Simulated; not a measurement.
Hf2Ge (space group I4/mcm)

```xyz
6
Lattice="-3.3004 3.3004 2.6433 3.3004 -3.3004 2.6433 3.3004 3.3004 -2.6433" Properties=species:S:1:pos:R:3 pbc="T T T"
Hf     1.0252     2.2753     2.6433
Hf     2.2753     1.0252     0.0000
Hf     1.0252     4.3256     0.0000
Hf     2.2753    -1.0252     2.6433
Ge     0.0000     0.0000     3.9650
Ge     0.0000     0.0000     1.3217
```

This relaxed cell (volume V₀) is scaled evenly in all directions, its shape held. The atoms relax within the cell's symmetry.

Level of theory: r2SCAN (plane waves to 500 eV, PAW, scalar-relativistic). k mesh 11×11×11 (Γ-centred), Fermi-Dirac smearing 0.05 eV. E stands for the smeared free energy. Hf2Ge is run without spin polarisation. Hf2Ge was relaxed with its symmetry unable to fall. Spin-orbit coupling is left out, though Hf is heavy. This structure of Hf2Ge comes from the Materials Project and wasn't matched to a measured cell, so whether it has been observed is unchecked. The zero of ΔE is the relaxed starting cell.

**Question.** Predict the ΔE (eV/atom) at V/V₀ = 0.900, 0.980, 1.020, 1.040, 1.060, 1.100.

**Answer.** 
```json
[
 {"V/V₀": "0.900", "ΔE (eV/atom)": "0.100"},
 {"V/V₀": "0.980", "ΔE (eV/atom)": "0.003"},
 {"V/V₀": "1.020", "ΔE (eV/atom)": "0.003"},
 {"V/V₀": "1.040", "ΔE (eV/atom)": "0.013"},
 {"V/V₀": "1.060", "ΔE (eV/atom)": "0.028"},
 {"V/V₀": "1.100", "ΔE (eV/atom)": "0.072"}
]
```

(A scan under strain: stresses follow from slopes of the energy per volume, elastic moduli from its curvatures.)
